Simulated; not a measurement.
HfC (zinc blende, F-43m) under volume change, PBEsol (plane waves, PAW), scaled uniformly.

```
V (Å³/atom)  E − E(relaxed) (meV/atom)  P (GPa)  gap on the k-mesh (eV)
-----------  -------------------------  -------  ----------------------
14.184                             [?]      [?]                     [?]
14.651                            31.1    11.20                    0.22
15.119                             7.4     5.20                    0.20
15.587                             0.0    -0.01                    0.21
16.054                             [?]      [?]                     [?]
16.522                            26.2    -8.57                    0.29
16.989                            56.3   -12.04                    0.34
```

Task: Fill in the missing entries.

Result: 
- 14.184, E − E(relaxed) (meV/atom): 73.7
- 14.184, P (GPa): 18.11
- 14.184, gap on the k-mesh (eV): 0.25
- 16.054, E − E(relaxed) (meV/atom): 6.8
- 16.054, P (GPa): -4.58
- 16.054, gap on the k-mesh (eV): 0.25

Task: What does a third-order Birch–Murnaghan fit give for V₀, B₀ and B′?

Result: V₀ = 15.58 Å³/atom, B₀ = 163 GPa, B′ = 3.6.

The start of the workflow was typed in or built on a structure type; neither database checked (COD, Materials Project) lists it. It is not the phase usual at ambient conditions (space group No. 225). Symmetry was held in the PBEsol relaxation; whether a distortion lowers the energy is not shown. The run is not spin-polarised. Spin–orbit coupling is left out wherever it is not named.

Potentials: the later of the program's two PAW sets.
